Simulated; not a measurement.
The relaxed structure here is a generated cell of CoSn3: the first start was made by placing the elements on the sites of a structure type, and the end was not matched to a known phase here, so it may be hypothetical.

The start is a generated trial cell of CoSn3 in the AFLOW prototype AB3_mC16_12_g_ij (D0_15, as in AlCl3). The cell and all atomic positions are relaxed at zero pressure with PBEsol (plane waves to 420 eV, PAW, scalar-relativistic). The first steps use a coarse 7×7×6 k-mesh.

Initial structure:
```yaml
crystal:
  lattice:
    - [2.89235, -5.00513, 0.00000]
    - [2.89235, 5.00513, 0.00000]
    - [-1.88324, 0.00000, 5.71111]
  atoms:
    - { symbol: Co, position: [0.83380, 0.16620, 0.00000] }
    - { symbol: Co, position: [0.16620, 0.83380, 0.00000] }
    - { symbol: Sn, position: [0.21470, 0.21470, 0.22630] }
    - { symbol: Sn, position: [0.78530, 0.78530, 0.77370] }
    - { symbol: Sn, position: [0.93049, 0.57311, 0.22480] }
    - { symbol: Sn, position: [0.42689, 0.06951, 0.77520] }
    - { symbol: Sn, position: [0.06951, 0.42689, 0.77520] }
    - { symbol: Sn, position: [0.57311, 0.93049, 0.22480] }
```
Spin-polarised start, with parallel moments on Co.

* **Initial pressure**: +28.1 GPa (positive: the cell is compressed)
* **Largest initial force**: 4.75 eV/Å, on Sn3, Sn4 (atoms numbered as listed)
* **Energy released**: 0.77 eV/atom
* **Volume change**: +1.0 %, from 20.67 to 20.88 Å³/atom
* **Shortest distances (start → end)**: The closest pairs of elements (up to four, under 3.6 Å), start → end: Co–Sn 2.26 → 2.63 Å; Co–Co 3.33 → 2.74 Å; Sn–Sn 3.05 → 2.94 Å
* **Band gap at the end**: zero (metallic)
* **Moments at the end**: zero (the starting moments vanished)
* **Optimiser moves**: 25

Relaxed structure:

```cif
data_Co4Sn12
_chemical_formula_sum 'Co4 Sn12'
_space_group_name_H-M_alt 'Cmme'
_space_group_IT_number 67
_space_group_name_Hall '-C 2a 2'
_cell_length_a 5.48162
_cell_length_b 9.06725
_cell_length_c 6.72199
_cell_angle_alpha 90.000
_cell_angle_beta 90.000
_cell_angle_gamma 90.000
loop_
_space_group_symop_operation_xyz
  'x, y, z'
  '-x, -y, -z'
  '-x+1/2, -y, z'
  'x+1/2, y, -z'
  'x, -y, -z'
  '-x, y, z'
  '-x+1/2, y, -z'
  'x+1/2, -y, z'
  'x+1/2, y+1/2, z'
  '-x+1/2, -y+1/2, -z'
  '-x, -y+1/2, z'
  'x, y+1/2, -z'
  'x+1/2, -y+1/2, -z'
  '-x+1/2, y+1/2, z'
  '-x, y+1/2, -z'
  'x, -y+1/2, z'
loop_
_atom_site_label
_atom_site_type_symbol
_atom_site_symmetry_multiplicity
_atom_site_Wyckoff_symbol
_atom_site_fract_x
_atom_site_fract_y
_atom_site_fract_z
_atom_site_occupancy
Co1 Co 4 a 0.25000 0.00000 0.00000 1
Sn1 Sn 4 g 0.00000 0.25000 0.12888 1
Sn2 Sn 8 m 0.00000 0.08795 0.68847 1
```
(The calculation used a cell of 8 atoms; values per cell refer to that cell.)

Final values are on a 10×10×7 k-mesh of the relaxed cell. No spin polarisation in the result: the starting moments vanished. A magnetic state may lie lower.

The run could not lose the symmetry of its start, so the end can be a saddle point.
